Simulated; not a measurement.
(110) slab cut from the bulk of BeBr2, 15 Å of vacuum:

```yaml
crystal:
  lattice:
    - [5.51389, 0.00000, 0.00000]
    - [-2.75695, 6.15691, 0.00000]
    - [0.00000, 0.00000, 27.18243]
  atoms:
    - { symbol: Br, position: [0.03960, 0.07919, 0.27591] }
    - { symbol: Br, position: [0.73554, 0.47108, 0.34583] }
    - { symbol: Br, position: [0.40679, 0.81358, 0.38762] }
    - { symbol: Be, position: [0.52514, 0.55028, 0.40544] }
    - { symbol: Be, position: [0.02514, 0.55028, 0.40544] }
    - { symbol: Br, position: [0.14349, 0.28697, 0.42326] }
    - { symbol: Br, position: [0.81473, 0.62947, 0.46504] }
    - { symbol: Br, position: [0.51068, 0.02136, 0.53496] }
    - { symbol: Br, position: [0.18193, 0.36385, 0.57674] }
    - { symbol: Be, position: [0.30028, 0.10055, 0.59456] }
    - { symbol: Be, position: [0.80028, 0.10055, 0.59456] }
    - { symbol: Br, position: [0.91862, 0.83725, 0.61238] }
    - { symbol: Br, position: [0.58987, 0.17974, 0.65417] }
    - { symbol: Br, position: [0.28582, 0.57163, 0.72409] }
```

Computed with an electronic-structure code, DFT PBEsol, scalar-relativistic, plane waves, PAW. Plane waves to 420 eV, a k mesh through Γ of 5×5×1 on the computed 14-atom cell and Gaussian smearing (0.05 eV); no spin polarisation. A dipole correction removes the field between periodic images along c.

This base run converges in 33 iterations with a largest force of 0.138 eV/Å and a work function of 7.67 eV on the top face.

One setting at a time is then changed, some of them on purpose to poor values; changes count from the base run, energies are extrapolated to zero smearing, atoms stay where they are, a change of functional drops any dispersion correction, and risky runs are capped at 50 to 100 iterations. The slab isn't stoichiometric (Be2Br5).

Q: What happens with functional LDA?

A: It converges in 32 iterations; Δφ top (eV) +0.17, largest force (eV/Å) 0.247, largest change of a force (eV/Å) 0.202.

Q: What happens with cutoff 200 eV?

A: It converges in 36 iterations; ΔE (meV/atom) +677.1, Δφ top (eV) +0.07, largest force (eV/Å) 0.134, largest change of a force (eV/Å) 0.060.

Q: What happens with k mesh 7×7×1?

A: It converges in 33 iterations; ΔE (meV/atom) 0.0, Δφ top (eV) 0.00, largest force (eV/Å) 0.138, largest change of a force (eV/Å) 0.000.

Q: What happens with cutoff 700 eV?

A: It converges in 32 iterations; ΔE (meV/atom) -0.8, Δφ top (eV) 0.00, largest force (eV/Å) 0.138, largest change of a force (eV/Å) 0.000.

Q: What happens with mixing β = 0.02?

A: It converges in 29 iterations; ΔE (meV/atom) 0.0, Δφ top (eV) 0.00, largest force (eV/Å) 0.138, largest change of a force (eV/Å) 0.000.

Cost: 9 runs of about 11 core-minutes in all, on Intel Xeon Platinum 8488C (Sapphire Rapids) (shared hosts).